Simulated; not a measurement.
With PBE (plane waves, PAW), ZrO2 in the tetragonal phase (P4_2/nmc; Zr on 2a, O on 4d) relaxes to a = 3.621 Å, c = 5.283 Å. Its formation energy from the elements is -3.37 eV/atom, with no fitted shifts.

The Kohn–Sham gap is 4.04 eV (indirect). The valence maximum lies on the M–Γ line, 54 % of the way from M and the conduction minimum at Γ. Electrons at the band edge weigh 0.61, 0.61, 2.3 mₑ (principal values). The hole mass is 0.72, 2.1, 8.4 mₑ (principal values).

The bulk modulus is 153 GPa.

This is a known high-temperature phase of the composition, computed here at zero pressure and temperature. Symmetry was held in the PBE relaxation; its stability against distortions is not shown here. The run is not spin-polarised. The references are the lowest solids computed at this level, not always the standard phases (solids in place of the gases). Spin–orbit coupling is left out wherever it is not named.

Potentials: the later of the program's two PAW sets.
